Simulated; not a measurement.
# How far is this MgCd₂Se₃ from the hull?

Computed with an electronic-structure code, DFT PBE, scalar-relativistic, plane waves, PAW. All cells share a 420 eV cutoff and Γ-centred k meshes spaced at most about 0.3 Å⁻¹ (2π included). No spin polarisation.

Energies over the elements count from the elements' standard structures at the same level, with no fitted energy shifts.

Temperature and zero-point effects are left out. The reference form of Se is held partly by dispersion forces, which this level lacks.

The competitors are the elements and 15 reference phases of this chemical system (from databases or known types, among them CdSe, CdSe2, Mg15Cd, Mg2Cd, Mg3Cd, Mg5Cd, Mg5Se, Mg7Cd), relaxed at the same level; other known phases may be missing.

The candidate was reached from: Mg and Cd ordered on wurtzite sites.

Space group P6_3mc (No. 186). a = 4.342 Å, b = 4.342 Å, c = 21.169 Å, α = 90.00°, β = 90.00°, γ = 120.00°
| atom | site | symmetry | x | y | z |
| --- | --- | --- | --- | --- | --- |
| Mg | 2b | 3m. | 0.6667 | 0.3333 | 0.3318 |
| Cd | 2b | 3m. | 0.6667 | 0.3333 | 0.9985 |
| Cd | 2b | 3m. | 0.6667 | 0.3333 | 0.6689 |
| Se | 2b | 3m. | 0.6667 | 0.3333 | 0.1253 |
| Se | 2b | 3m. | 0.6667 | 0.3333 | 0.4549 |
| Se | 2b | 3m. | 0.6667 | 0.3333 | 0.7957 |

Question: Where does it stand against these competitors?

Answer: Too close to call. Its formation energy is -0.837 eV/atom. The lowest competing mixture at this composition is this:

```csv
phase,space group,source,share of atoms,ΔE_f (eV/atom)
CdSe,F-43m (No. 216),Materials Project,0.6667,-0.633
MgSe,P6_3mc (No. 186),Materials Project,0.3333,-1.261
```

The mixture lies at -0.842 eV/atom, and the candidate lies level with it within the noise. The candidate matches no cell in the subsets of the Crystallography Open Database and the Materials Project at hand. Checks: no imaginary mode on a 2×2×1 q mesh.
